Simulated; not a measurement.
HgF in space group I4/mmm (No. 139; Hg on 4e, F on 4e) at seven volumes, plane-wave PAW r²SCAN+D4, shape and atoms relaxed at each. One row is withheld.

```
V (Å³/atom)  P (GPa)
-----------  -------
16.522             ?
17.067          2.96
17.611          1.32
18.156          0.00
18.701         -1.04
19.245         -1.83
19.790         -2.46
```

Fit the shown pressures and predict the withheld one.

Third-order Birch–Murnaghan: P = (3/2)B₀(x^(7/2) − x^(5/2))[1 + (3/4)(B′ − 4)(x − 1)] with x = (V₀/V)^(2/3). Least squares on the six rows gives V₀ = 18.157 Å³/atom, B₀ = 38.70 GPa, B′ = 6.95. At V = 16.522, x = 1.0649 and P = 5.04 GPa. The run itself gave 4.99 GPa.

The workflow started from a Materials Project entry (that database holds measured and hypothetical structures alike); the Crystallography Open Database files this formula in space group No. 139, but the cells were not matched. Whether it is the stable phase at ambient conditions was not checked. The cell was relaxed with r²SCAN+D4 under the symmetry of its start; whether a distortion lowers the energy is not shown. Scalar-relativistic: spin–orbit coupling is off unless named, which matters more the heavier the elements.

Potentials: the later of the program's two PAW sets.
